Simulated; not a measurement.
C3H:
```
CELL_PARAMETERS angstrom
      2.51585     0.00000     0.00000
     -1.25792     2.17879     0.00000
      0.00000     0.00000    40.00000
ATOMIC_POSITIONS crystal
  C  0.00000 0.00000 0.44278
  C  0.33333 0.66667 0.45494
  C  0.33333 0.66667 0.49361
  C  0.66667 0.33333 0.50639
  C  0.66667 0.33333 0.54506
  C  0.00000 0.00000 0.55722
  H  0.00000 0.00000 0.41522
  H  0.00000 0.00000 0.58478
```
The layer is periodic in x and y and isolated along z.

Relaxed with r²SCAN+D4.

**Question.** All from the unnamed program at the r²SCAN+D4 level (PAW), unless another level is named. Give the band gap.

**Answer.** 3.29 eV (direct).

**Question.** Next, the valence-band maximum?

**Answer.** at Γ.

**Question.** And the HSE06 gap on the r²SCAN+D4 cell?

**Answer.** 3.61 eV.

**Question.** And the HSE06 ionisation potential?

**Answer.** 4.32 eV.

Space group P-3m1 (diamond (111) sheet of 3 bilayers). The layer was typed in or built on a layer type; whether it exists free-standing was not checked. The cell was relaxed with r²SCAN+D4 under the symmetry of its start; whether a distortion lowers the energy is not shown.

Potentials: the later of the program's two PAW sets.
